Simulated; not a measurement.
CaPbI4 (Cmmm) from a database structure, relaxed with r2SCAN, was run in a PAW code under altered settings. All numbers are computed, without spin polarisation but where a row says otherwise.

```yaml
crystal:
  lattice:
    - [5.31336, -5.34740, 0.00000]
    - [5.31336, 5.34740, 0.00000]
    - [0.00000, 0.00000, 4.73926]
  atoms:
    - { symbol: Ca, position: [0.50000, 0.50000, 0.50000] }
    - { symbol: Pb, position: [0.00000, 0.00000, 0.00000] }
    - { symbol: I, position: [0.79517, 0.20483, 0.50000] }
    - { symbol: I, position: [0.30592, 0.30592, 0.00000] }
    - { symbol: I, position: [0.69408, 0.69408, 0.00000] }
    - { symbol: I, position: [0.20483, 0.79517, 0.50000] }
```

The base run's other keys:
```yaml
kpoints:
  mp_grid: { grid: [2, 2, 2] }
hamiltonian:
  xc: hse06
scf:
  occupations: { method: fixed }
  n_extra_bands: 5
```

It takes 14 iterations with 5255 plane waves at 420 eV and 6 k points, and leaves a mean stress of +0.26 GPa. The gap over this mesh is 3.478 eV. It ran on 4 threads of Arm Neoverse N1, on a shared host.

Outcomes, with energy and stress as changes against the base:
```tsv
setting	outcome	ΔF (meV/atom)	Δ mean stress (GPa)	gap on the mesh (eV)	iterations	wall time
PBE hybrid, exx coeff 1.0, omega 0.1 1/Å	converged	–	-1.0	7.387	24	87 s
kpoints.mp_grid.shift: [0.5, 0.5, 0.5]	converged	-34	-0.2	3.859	15	33 s
```
A dash marks a value that wasn't obtained or can't be compared. Stress is positive in compression. The base took 57 s. The base's mesh is coarse for a hybrid, so its own values aren't converged.

- PBE hybrid, exx coeff 1.0, omega 0.1 1/Å. That is 100 % exact exchange, screened with ω = 0.1 1/Å, against HSE06's 25 % screened at 0.208 1/Å. The mean stress moves by -1.0 GPa and the gap on the mesh by +3.909 eV (to 7.387). Totals of different functionals aren't comparable. The program warns that on this mesh the truncation of the exchange isn't bounded, so part of the change can be an error of the mesh.
- kpoints.mp_grid.shift: [0.5, 0.5, 0.5]. The free energy moves by -34 meV an atom, the mean stress by -0.2 GPa (single components by up to 1.3) and the gap on the mesh by +0.381 eV (to 3.859). The gap changes mostly because other points are sampled; a mesh that misses a band edge overestimates it.

Spin-orbit coupling is left out; in compounds of Pb, Bi, Tl or Hg it can lower a gap by up to about 1 eV, split its edges or invert the bands.

The program warns that its thresholds are loose for a hybrid's stress.

The meshes of the hybrids are coarse, so their gaps aren't converged to the digits shown.
